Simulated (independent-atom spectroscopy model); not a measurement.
# Neutron scattering length density of InF₃

Material: InF₃, density 4.957 g/cm³ (from a DFT-relaxed cell). Calculated from tabulated bound coherent scattering lengths (real part) and cross sections, with absorption scaled as 1/v; nuclear scattering only. The compound holds a resonant absorber, so the scattering length and the 1/v rule are uncertain.

Input settings:

```yaml
task: "neutron"
elements: ["In", "F"]
counts: [1, 3]
density: 4.957   # g/cm^3
wavelength: 6.0   # A
hydrogen: "none present"
```

Wavelength 6 Å.

* Scattering length density: 3.65 × 10⁻⁶ Å⁻²
* Absorption coefficient: 11.2 cm⁻¹
* Incoherent coefficient: 0.00942 cm⁻¹
* N × coherent cross section (no crystal structure): 0.246 cm⁻¹
* 1/e length, absorption and incoherent: 0.889 mm
* X-ray scattering length density at Cu Kα (rₑNΣf₁, Henke): 37.4 × 10⁻⁶ Å⁻²
